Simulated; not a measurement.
## How far is this CaI₄ from the hull?

All numbers below come from an electronic-structure code, DFT PBE, scalar-relativistic, plane waves, PAW. All cells share a 420 eV cutoff and Γ-centred k meshes spaced at most about 0.3 Å⁻¹ (about 0.25 or finer for metals, 2π included). No spin polarisation.

Formation energies are uncorrected and refer to the elements' standard structures at the same level.

These are static total energies at zero pressure. Weakly bound directions are ill-defined at this level, which has no dispersion term (CaI4 P4/mmm, CaI2 P-3m1). Spin–orbit coupling, which can matter for I, is left out. A magnetic state wasn't ruled out in cells without spin, among them CaI4 P4/mmm. The reference form of I is held partly by dispersion forces, which this level lacks.

The competitors are the elements and 1 reference phase of this chemical system (from databases or known types: CaI2), relaxed at the same level; other known phases may be missing.

The candidate was reached from: ordered vacancies on the cation sites of fluorite.

```
Ca I
1.0
     5.09120    0.00000    0.00000
     0.00000    5.09120    0.00000
     0.00000    0.00000    9.18060
Ca I
1 4
Direct
  0.00000 0.00000 0.00000
  0.50000 0.00000 0.22557
  0.00000 0.50000 0.77443
  0.50000 0.00000 0.77443
  0.00000 0.50000 0.22557
```

Task: Into what would it decompose?

Result: Its formation energy is -0.750 eV/atom. The lowest competing mixture at this composition is this:

```csv
phase,space group,source,share of atoms,ΔE_f (eV/atom)
I,-,element,0.4000,-0.0001
CaI2,P-3m1 (No. 164),Materials Project,0.6000,-1.650
```

The lowest database cell of I (-0.0001) lies slightly below the reference, hence the non-zero entry.

The mixture lies at -0.990 eV/atom, and the candidate lies 0.24 eV/atom above it. The candidate matches no cell in the subsets of the Crystallography Open Database and the Materials Project at hand. The margin is far too high for a likely synthesis.
